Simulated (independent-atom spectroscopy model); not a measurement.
**Electron backscattering and penetration of Er₃Ru**

Material: Er₃Ru, density 9.701 g/cm³ (from a DFT-relaxed cell). Monte Carlo simulation with 6000 electron tracks, free-atom Dirac elastic cross sections and the Joy-Luo stopping power; no straggling, secondaries or channelling.

Input settings:

```yaml
task: "sem"
elements: ["Er", "Ru"]
counts: [3, 1]
density: 9.701   # g/cm^3
beam_energy: [5, 7, 25]   # keV
tilt: 30   # deg
```

Beam tilt 30° from the normal.

| beam (keV) | backscatter coefficient | mean exit energy / beam energy | depth holding 99 % of tracks (nm) | median deposition depth (nm) | radius holding 90 % of exits (nm) |
| --- | --- | --- | --- | --- | --- |
| 5 | 0.46 | 0.75 | 130 | 34 | 61 |
| 7 | 0.47 | 0.75 | 200 | 54 | 110 |
| 25 | 0.48 | 0.78 | 1400 | 400 | 760 |

Run: 1.1 s of CPU time on 1 thread of Intel(R) Xeon(R) Processor @ 2.60GHz (shared host), peak memory 0.87 GiB.
